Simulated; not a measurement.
CaO (rock salt, Fm-3m) at seven volumes, r²SCAN (plane waves, PAW), scaled uniformly. One row is withheld.

| V (Å³/atom) | P (GPa) | gap on the k-mesh (eV) |
|---|---|---|
| 12.544 | ? | ? |
| 12.957 | 8.28 | 4.17 |
| 13.371 | 3.81 | 4.19 |
| 13.784 | 0.00 | 4.20 |
| 14.198 | -3.24 | 4.20 |
| 14.611 | -6.01 | 4.20 |
| 15.025 | -8.36 | 4.20 |

Fit the shown pressures and predict the withheld one.

P = (3/2)B₀(x^(7/2) − x^(5/2))[1 + (3/4)(B′ − 4)(x − 1)] with x = (V₀/V)^(2/3). Least squares on the six rows gives V₀ = 13.784 Å³/atom, B₀ = 117 GPa, B′ = 4.34. At V = 12.544, x = 1.0649 and P = 13.54 GPa. The run itself gave 13.54 GPa.

Do the same for the gap.

A parabola in y = ln(V/V₀) gives E_g = 4.20 + (0.2)y + (-3)y² eV; at y = -0.0943 that is 4.15 eV. The run gave 4.15 eV.

Symmetry was held in the r²SCAN relaxation; phonons on a q-mesh show no instability.

Potentials: the earlier of the program's two PAW sets. The files were generated under PBE; for other functionals the program regenerates the frozen cores, and for LDA and PBEsol the local potential too.
